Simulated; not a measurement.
Q: CsCl (rock salt, Fm-3m) is relaxed with LDA in a plane-wave PAW code. What lattice parameters of the conventional cell result?

A: a = 6.737 Å.

Q: Is it a metal or does it have a gap at this level?

A: A gap of 4.73 eV, indirect.

The workflow started from a Materials Project entry (that database holds measured and hypothetical structures alike); the Crystallography Open Database files this formula in space group No. 225, but the cells were not matched. It is not the phase usual at ambient conditions (space group No. 221). The cell was relaxed with LDA under the symmetry of its start; its stability against distortions is not shown here. Spin–orbit coupling is left out wherever it is not named.

Potentials: the later of the program's two PAW sets.
